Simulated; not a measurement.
## Y$_{3}$Mg: how the k-point mesh moves the results

These are results of an electronic-structure code, DFT PBE, scalar-relativistic, plane waves, PAW, not measurements.

```
Y Mg
1.0
     0.00000    3.91855    3.91855
     3.91855    0.00000    3.91855
     3.91855    3.91855    0.00000
Y Mg
3 1
Direct
  0.50000 0.50000 0.50000
  0.25000 0.25000 0.25000
  0.75000 0.75000 0.75000
  0.00000 0.00000 0.00000
```

The plane-wave cutoff is 420 eV and the occupation rule is Gaussian smearing, 0.1 eV. The spin treatment is unpolarised.

The atoms are held and the k-point mesh is swept. Energies are extrapolated to zero smearing and count from the reference run, 16×16×16. The cell isn't necessarily relaxed at this level. The meshes are Γ-centred. Pressure is positive in compression.

**Question.** Tried: 1×1×1, 2×2×2, 4×4×4, 6×6×6, 8×8×8, 10×10×10, 12×12×12, 14×14×14, 16×16×16. From which k-point mesh on does the energy per atom stay within 100, 10 and 1 meV of the reference?

**Answer.** 4×4×4 for 100 meV, 4×4×4 for 10 meV, 8×8×8 for 1 meV. The reference itself isn't shown to be converged.

```
    mesh  ΔE (meV/atom) P (GPa) irreducible points
   1×1×1          -89.0   -12.68                   1
   2×2×2            174     0.50                   3
   4×4×4          -8.46    -0.18                   8
   6×6×6          -1.44    -0.12                  16
   8×8×8           0.56    -0.09                  29
10×10×10           0.19    -0.09                  47
12×12×12          -0.06    -0.09                  72
14×14×14           0.02    -0.09                 104
16×16×16           0.00    -0.09                 145
```

Timing: 9 timed runs behind this (PBE single point; inputs of 4 atoms) took 0.71 to 10 s of wall time each (median 2.4 s), on 2 threads (processor not recorded). The program was a development build.
